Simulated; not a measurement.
Unnamed-code input:

Unnamed-code input:
```yaml
crystal:
  lattice:
    - [2.7057902274, 1.5621887161, 4.6170336212]
    - [-2.7057902274, 1.5621887161, 4.6170336212]
    - [0.0, -3.1243774323, 4.6170336212]
  atoms:
    - { symbol: Nb, position: [0.0, 0.0, 0.0] }
    - { symbol: Zn, position: [0.5, 0.0, 0.0] }
    - { symbol: Zn, position: [0.0, 0.5, 0.0] }
    - { symbol: Zn, position: [0.0, 0.0, 0.5] }
    - { symbol: Ga, position: [0.0, 0.5, 0.5] }
    - { symbol: Ga, position: [0.5, 0.0, 0.5] }
    - { symbol: Ga, position: [0.5, 0.5, 0.0] }
kpoints:
  mp_grid: { grid: [9, 9, 9] }
hamiltonian:
  xc: r2scan
  pseudopotentials: { paw: { folder: ./paw }, kind: paw }
scf:
  occupations: { method: gaussian, width: 0.1 }
relax:
  f_tol: 0.01
  max_steps: 60
  cell: { stress_tol: 0.015 }
output: { eigenvalues: true }
```

Output (shortened):

```
Relaxation: its limit of steps is 60 (relax.max_steps)
Pseudopotentials: kind: paw
Pseudopotential: Nb, paw, valence charge 13
Pseudopotential: Zn, paw, valence charge 12
Pseudopotential: Ga, paw, valence charge 13
Functional definition: r2SCAN
Crystal: 7 atoms, lattice volume = 117.096 Å³
Basis set: ecut = 500 eV, 2945 PW (Γ), exchange–correlation on 180×180×180 points (64 copies of the dense FFT grid, shifted against one another)
Bands: 53, of which v1, the nominal top of the filled ones, is band 44 counted from 1 (43 counted from 0)
Symmetry: 12 space group operations
Space group: R-3m (ITA 166), of the structure as read, at distance tolerance 4.9e-5 Å
k-points: 85 of 729
PAW frozen core: Nb, regenerated for the run's functional
PAW frozen core: Zn, regenerated for the run's functional
PAW frozen core: Ga, regenerated for the run's functional
Initial density: superposition of atomic densities (chi_scale 0.1, normalization cell, long waves kept (reshape's long-wave potential 0.00 eV rms))
Initial wavefunctions: pseudopotential atomic-orbital guess
Eigensolver: davidson
Functional: x = r2scan, c = r2scan; τ floored in thin density (d = 2e-4 eV/Å³)
all-band conjugate gradients solve this SCF's bands
SCF 1 converged in 9 iterations: F = -25912.909218 eV  dr2 = 8.60e-8
relax step   1: F+E_penalty+E_count = -25912.90921794 eV  Δ(F+E_penalty+E_count) = +0.000e0 eV  max|allowed force component| = 0.0 eV/Å  Δτ_max = 0.0000 Å  P = +0.002 GPa  Ω = 117.096 Å³  (9 SCF iters, dr2 threshold 1.00e-7 eV, accepted)
density extrapolation: transplant  |δρ|_rms = 3.962e-2 e/Å³  SAD shift = 3.982e-3 e/Å³
Crystal: 7 atoms, lattice volume = 117.054 Å³
Basis set: ecut = 500 eV, 2957 PW (Γ), exchange–correlation on 180×180×180 points (64 copies of the dense FFT grid, shifted against one another)
Initial density: handed on by an earlier stage of this run
Initial wavefunctions: those handed on with the density
SCF 2 converged in 5 iterations: F = -25912.909473 eV  dr2 = 1.14e-7
relax step   2: F+E_penalty+E_count = -25912.90947292 eV  Δ(F+E_penalty+E_count) = -2.550e-4 eV  max|allowed force component| = 0.0 eV/Å  Δτ_max = 0.0000 Å  P = +0.009 GPa  Ω = 117.054 Å³  energy of the carried Pulay correction = +1.740e-5 eV  (5 SCF iters, …
density extrapolation: transplant  |δρ|_rms = 3.963e-2 e/Å³  SAD shift = 3.033e-4 e/Å³
Crystal: 7 atoms, lattice volume = 117.067 Å³
SCF 3 converged in 5 iterations: F = -25912.909468 eV  dr2 = 1.20e-9
relax step   3: F+E_penalty+E_count = -25912.90946808 eV  Δ(F+E_penalty+E_count) = +4.838e-6 eV  max|allowed force component| = 0.0 eV/Å  Δτ_max = 0.0000 Å  P = -0.002 GPa  Ω = 117.067 Å³  energy of the carried Pulay correction = +1.131e-5 eV  (5 SCF iters, …
Crystal: 7 atoms, lattice volume = 117.067 Å³
Initial wavefunctions: pseudopotential atomic-orbital guess (no wavefunctions were taken with the density)
SCF 4 converged in 6 iterations: F = -25912.909459 eV  dr2 = 9.51e-13
relax step   4: F+E_penalty+E_count = -25912.90945946 eV  Δ(F+E_penalty+E_count) = +8.617e-6 eV  max|allowed force component| = 0.0 eV/Å  Δτ_max = 0.0000 Å  P = -0.002 GPa  Ω = 117.067 Å³  stress off target by 2.18e-3 GPa  SCF on the basis re-selected at this …
SCF converged after 6 iterations
Free energy (F): -25912.909459 eV
Harris-Foulkes:  -25912.909459 eV  (|F-HF|=3.64e-12)
Internal energy: -25912.902074 eV  (E = F + TS)
E sigma→0 (E₀):  -25912.905767 eV
Entropy (-TS):   -0.007386 eV (-1.055 meV/atom)
Fermi energy:    11.808400 eV
--- Per-component energies (eV) ---
  E_band       = -60.646085
  E_kinetic    = 1145.875261
  E_local      = -10131.681017  (includes V_loc(G=0)·N_el)
  E_nonlocal   = 2283.740361
  E_hartree    = 4915.208980
  E_xc         = -542.904643
  E_vxc        = -552.806570  (∫ρ·V_xc dr)
  E_paw        = -14852.263695  (= ΣΔE_a)
  E_vpaw       = -2668.364320  (= ΣTr[D̂ρ^β])
  E_aug_tail   = 0.000340  (compensation charges beyond the density's cutoff)
  E_vtau       = 32.171967  (kinetic-family band-sum trace: ∫τ·v_τ [+ j·A + Jᵃ·Aᵃ] dr)
  E_ewald      = -8728.178185
  E_core_change = -2.699477  (= ΣΔE_core)
  E_smearing   = -0.007386  (= −TS)
  E_closure    = 0.000000  (closes the sum)
  Σ components = -25912.909459   (vs F -25912.909459, Δ=0.00e0)
--- Forces (eV/Å), atoms counted from 1 ---
  atom   1  Nb     0.00000000     0.00000000     0.00000000
  atom   2  Zn     0.00000000     0.00000000     0.00000000
  atom   3  Zn     0.00000000     0.00000000     0.00000000
  atom   4  Zn     0.00000000     0.00000000     0.00000000
  atom   5  Ga     0.00000000     0.00000000     0.00000000
  atom   6  Ga     0.00000000     0.00000000     0.00000000
  atom   7  Ga     0.00000000     0.00000000     0.00000000
  max |Σ_I F_I| component: 0.0 eV/Å
--- Stress (GPa, compression-positive) ---
       -0.002097       0.000000       0.000000
        0.000000      -0.002097       0.000000
        0.000000       0.000000      -0.002179
  P = ⅓ Tr σ = -0.0021 GPa (-0.021 kbar)
  The stress holds the Pulay correction. Without it, at fixed plane waves, as pw.x and ABINIT print it: P = -0.0762 GPa
  The stress includes an estimate of the error left by incomplete SCF convergence (largest component  0.0000 GPa …
--- Band table (eV; the first three rows and the last of 85) ---
  k-point 0: bands = ["-45.0039", "-20.4572", "-20.4572", "-20.3634", "-4.2061", "-4.0911", "-4.0911", "-4.0322", "-3.9493", "-3.9164", "-3.9164", "-3.7649", "-3.7649", "-3.7374", "-3.7368", "-3.7368", "-3.7064", "-3.7064", "-3.5004", "0.3293", "3.1425", …
  k-point 1: bands = ["-45.0039", "-20.4584", "-20.4576", "-20.3637", "-4.1933", "-4.0858", "-4.0754", "-4.0257", "-3.9415", "-3.9145", "-3.9107", "-3.7694", "-3.7636", "-3.7444", "-3.7420", "-3.7367", "-3.7184", "-3.7068", "-3.5148", "0.4304", "3.1736", …
  k-point 2: bands = ["-45.0038", "-20.4615", "-20.4585", "-20.3643", "-4.1600", "-4.0686", "-4.0304", "-4.0078", "-3.9204", "-3.9086", "-3.8944", "-3.7826", "-3.7663", "-3.7629", "-3.7550", "-3.7529", "-3.7358", "-3.7084", "-3.5535", "0.7301", "3.2562", …
  k-point 84: bands = ["-45.0037", "-20.4596", "-20.4589", "-20.3693", "-4.1912", "-4.0837", "-4.0731", "-4.0176", "-3.9379", "-3.9035", "-3.8998", "-3.7691", "-3.7633", "-3.7434", "-3.7398", "-3.7348", "-3.7172", "-3.7056", "-3.5148", "1.4369", "3.0098", …
  band table: 53 of 53 bands, residual norms ≤ 1.0e-3 eV
--- Relaxed structure (3 steps of the walk, 3 accepted, 1 SCFs on fresh bases) ---
  F+E_penalty+E_count = -25912.90945946 eV   max|allowed force component| = 0.0 eV/Å   (the final SCF, on the basis selected at the relaxed cell)
to start a new deck from the relaxed geometry:
  cell:  # Å, volume = 117.0670 Å³
    - [2.7078000507560342, 1.5633490881990413, 4.609041422385294]
    - [-2.7078000507560342, 1.5633490881990413, 4.609041422385294]
    - [0.0, -3.1266981764479955, 4.609041422368364]
  atoms:
    - { symbol: Nb, position: [0.0, 0.0, 0.0] }
    - { symbol: Zn, position: [0.5, 0.0, 0.0] }
    - { symbol: Zn, position: [0.0, 0.5, 0.0] }
    - { symbol: Zn, position: [0.0, 0.0, 0.4999999999999999] }
    - { symbol: Ga, position: [-1.1102230246251565e-16, 0.4999999999999999, 0.4999999999999999] }
    - { symbol: Ga, position: [0.4999999999999999, -1.1102230246251565e-16, 0.4999999999999999] }
    - { symbol: Ga, position: [0.5, 0.5, 0.0] }
```

Cost: roughly 5 core-minutes on shared cores.

The first step of the workflow began from a Materials Project structure, measured or hypothetical; the Crystallography Open Database copy checked does not list it. Its standing as an ambient phase is unchecked. The cell was relaxed with r²SCAN under the symmetry of its start; whether a distortion lowers the energy is not shown. No spin polarisation was allowed. Spin–orbit coupling is left out wherever it is not named.

Potentials: the earlier of the program's two PAW sets. The files were generated under PBE; for other functionals the program regenerates the frozen cores, and for LDA and PBEsol the local potential too.

The unnamed code is a plane-wave DFT program.
